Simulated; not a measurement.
A starting guess for Rb:

```xyz
1
Lattice="-2.7950 2.7950 2.7950 2.7950 -2.7950 2.7950 2.7950 2.7950 -2.7950" Properties=species:S:1:pos:R:3 pbc="T T T"
Rb     0.0000     0.0000     0.0000
```

Problem. What pressure does PBE (plane waves, PAW) find here?

Solution. 0.1 GPa.

Problem. Cell and atoms are relaxed under the start's symmetry. What changes?

Solution. The volume grows by 4.4 % and the energy changes by -2 meV/atom; space group Im-3m. Structure at the end of this first relaxation, on a coarse k-mesh:
```xyz
1
Lattice="-2.8354 2.8354 2.8354 2.8354 -2.8354 2.8354 2.8354 2.8354 -2.8354" Properties=species:S:1:pos:R:3 pbc="T T T"
Rb     0.0000     0.0000     0.0000
```

Symmetry was held in the PBE relaxation.

Potentials: the later of the program's two PAW sets.
